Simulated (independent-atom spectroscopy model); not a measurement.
**Li₃Mn₃TeO₈: microprobe k-ratios**

Material: Li₃Mn₃TeO₈, density 4.297 g/cm³ (from a DFT-relaxed cell). k-ratios are calculated against notional pure-element standards by Monte Carlo with 8000 tracks; absorption is included, secondary fluorescence is not, and H to Be give no line. Absorption of lines under 1 keV comes from tables that are poor there, so their k-ratios are uncertain by tens of per cent; lines near an edge of the matrix are ill-defined too.

Beam 10 keV at normal incidence, take-off angle 40°.

| line | mass share (%) | k-ratio | k / mass fraction | escaping fraction | mean depth (nm) |
| --- | --- | --- | --- | --- | --- |
| Mn Kα | 37.4 | 0.348 | 0.93 | 0.98 | 120 |
| Te Lα | 28.9 | 0.225 | 0.78 | 0.97 | 160 |
| O Kα | 29.0 | 0.304 | 1.05 | 0.71 | 230 |

Run: 0.49 s of CPU time on 1 thread of Intel(R) Xeon(R) Processor @ 2.60GHz (shared host), peak memory 0.87 GiB. The time includes the standards where they had not yet been cached.
